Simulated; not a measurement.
**La2HfO2 and its competing phases**

Theory: DFT PBE, scalar-relativistic, plane waves, PAW. Settings: cutoff 420 eV, Γ-centred meshes spaced at most about 0.3 Å⁻¹, and about 0.25 Å⁻¹ or finer for metals (2π included), Gaussian smearing. No spin polarisation.

The zero of energy is the elements' standard structures at the same level (O₂ as a molecule); no fitted shifts are applied.

Temperature and zero-point effects are left out. Spin–orbit coupling, which can matter for Hf, is left out.

The competitors are the elements and 5 reference phases of this chemical system (from databases or known types: HfO2, La2Hf2O7, La2O3, LaO, LaO2), relaxed at the same level; other known phases may be missing.

The candidate was reached from: random cell.

```
La Hf O
1.0
     3.97241    0.00000    0.00000
    -1.98620    3.44021    0.00000
     0.00000    0.00000    9.20870
La Hf O
2 1 2
Direct
  0.66667 0.33333 0.70321
  0.66667 0.33333 0.29679
  0.00000 0.00000 0.00000
  0.00000 0.00000 0.77640
  0.00000 0.00000 0.22360
```

Problem. Into what would it decompose?

Solution. Its formation energy is -1.972 eV/atom. The lowest competing mixture at this composition is this:

```tsv
phase	space group	source	share of atoms	ΔE_f (eV/atom)
La	-	element	0.1333	0.000
Hf	-	element	0.2000	-0.0012
La2O3	Ia-3 (No. 206)	COD	0.6667	-3.419
```

The lowest database cell of Hf (-0.0012) lies slightly below the reference, hence the non-zero entry.

The mixture lies at -2.280 eV/atom, and the candidate lies 0.31 eV/atom above it. The candidate matches no cell in the subsets of the Crystallography Open Database and the Materials Project at hand. The margin is far too high for a likely synthesis.
